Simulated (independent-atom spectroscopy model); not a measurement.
CeSi₂Ir₂: electron backscattering and penetration

Material: CeSi₂Ir₂, density 11.347 g/cm³ (from a cell in the Crystallography Open Database). Simulated by single-scattering Monte Carlo in a thick homogeneous target (6000 tracks per energy, so values carry statistical noise): Dirac partial-wave elastic cross sections of free atoms and continuous slowing down by the Joy-Luo formula, without straggling or secondary electrons. Tracks are followed down to 3 % of the beam energy or 100 eV, whichever is larger.

Input settings:

```yaml
task: "sem"
elements: ["Ce", "Si", "Ir"]
counts: [1, 2, 2]
density: 11.347   # g/cm^3
beam_energy: [5, 7, 20]   # keV
tilt: 0   # deg
```

Beam tilt 0° from the normal.

| beam (keV) | backscatter coefficient | mean exit energy / beam energy | depth holding 99 % of tracks (nm) | median deposition depth (nm) | radius holding 90 % of exits (nm) |
| --- | --- | --- | --- | --- | --- |
| 5 | 0.42 | 0.75 | 110 | 31 | 52 |
| 7 | 0.42 | 0.74 | 170 | 51 | 84 |
| 20 | 0.45 | 0.76 | 860 | 250 | 450 |

Run: 1.1 s of CPU time on 1 thread of Intel(R) Xeon(R) Processor @ 2.60GHz (shared host), peak memory 0.87 GiB.
